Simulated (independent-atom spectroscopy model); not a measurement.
**X-ray reflectivity of AlN / MgO**

Calculated: specular X-ray reflectivity by Parratt recursion with Névot-Croce roughness and Henke factors; no beam divergence or background; θ is the grazing angle of incidence, not 2θ. Photon energy 6930.3 eV; layers from the top.

```
layer  density (g/cm³)  thickness (nm)  roughness of its top (nm)
  AlN             3.12            6.68                       0.44
  MgO             3.58       substrate                       0.88
```

```
θ (°)  log₁₀ R
  0.1    -0.01
 0.15    -0.01
  0.2    -0.01
 0.25    -0.02
  0.3    -0.04
 0.35    -0.95
  0.4    -1.55
 0.45    -1.92
  0.5    -2.15
 0.55    -2.30
  0.6    -2.40
 0.65    -2.50
  0.7    -2.60
 0.75    -2.71
  0.8    -2.83
 0.85    -2.96
  0.9    -3.10
 0.95    -3.24
    1    -3.39
 1.05    -3.54
  1.1    -3.67
 1.15    -3.78
  1.2    -3.87
 1.25    -3.94
  1.3    -4.00
 1.35    -4.05
  1.4    -4.11
 1.45    -4.17
  1.5    -4.23
 1.55    -4.31
  1.6    -4.39
 1.65    -4.48
  1.7    -4.57
 1.75    -4.66
  1.8    -4.75
 1.85    -4.83
  1.9    -4.90
 1.95    -4.97
    2    -5.04
 2.05    -5.10
  2.1    -5.15
 2.15    -5.21
  2.2    -5.27
 2.25    -5.34
  2.3    -5.40
 2.35    -5.47
  2.4    -5.54
 2.45    -5.61
  2.5    -5.69
 2.55    -5.76
```

The reflectivity stays below one half from 0.35° on. Away from its ends the grid shows no minima deeper than 0.02 in log₁₀ R, and log₁₀ R is -5.8 at 2.55°.
